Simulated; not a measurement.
With PBE (plane waves, PAW), InAs in the rock salt structure (Fm-3m) relaxes to a = 5.750 Å. As has 6 nearest neighbours from 2.88 Å (octahedral); In has 6 nearest neighbours from 2.88 Å (octahedral). Its formation energy from the elements is -0.041 eV/atom, with no fitted shifts.

Electronic character: metallic (no gap). Gap from PBE with spin–orbit coupling: none (metallic).

An equation-of-state fit gives a bulk modulus of 60.6 GPa. The relaxed-ion elastic constants in GPa are C11 = 125, C12 = 28.7, C44 = 16.7. The elastic constants imply a Debye temperature near 230 K. The highest mode at Γ lies at 3.23 THz. Bader charges are As -0.71, In +0.71 e.

A made-up cell: these elements were put on the sites of a structure type; the Crystallography Open Database copy checked does not list it. It is not the phase usual at ambient conditions (space group No. 216). The cell was relaxed with PBE under the symmetry of its start; of distortions, only those at the zone centre were tested. The volume moved by 17 % from the start of the relaxation. As this level gives no gap, shear constants depend on the k-mesh and smearing (Fermi–Dirac, 0.1 eV here). As this level gives no gap, phonon frequencies hold no LO–TO term and depend on the k-mesh and smearing (Fermi–Dirac, 0.1 eV here). The references are the lowest solids computed at this level, not always the standard phases. Scalar-relativistic: spin–orbit coupling is off unless named, which matters more the heavier the elements.

Potentials: the later of the program's two PAW sets.
